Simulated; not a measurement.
Space group I-43d (No. 220); a = b = c = 8.0857 Å, α = β = γ = 90.00°

```tsv
atom	site	symmetry	x	y	z
Si	12a	-4..	0.0000	0.2500	0.3750
P	16c	.3.	0.0049	0.0049	0.0049
```

### Question
Decompose the zone-centre vibrations into irreducible representations and say which are IR or Raman active.

### Answer
Point group -43m, 14 atoms in the primitive cell, 42 modes. Γ = A1 + 2A2 + 3E + 5T1 + 6T2. Acoustic: T2. IR active: 5T2. Raman active: A1 + 3E + 5T2. Silent: 2A2 + 5T1. (Labels as in phonopy's character tables, standard setting.)

Relaxed structure: PBE, not spin-polarised, no dispersion term. These elements were put into this structure type; it need not be a real phase. Analysis: spglib and pymatgen, 0.01 Å.
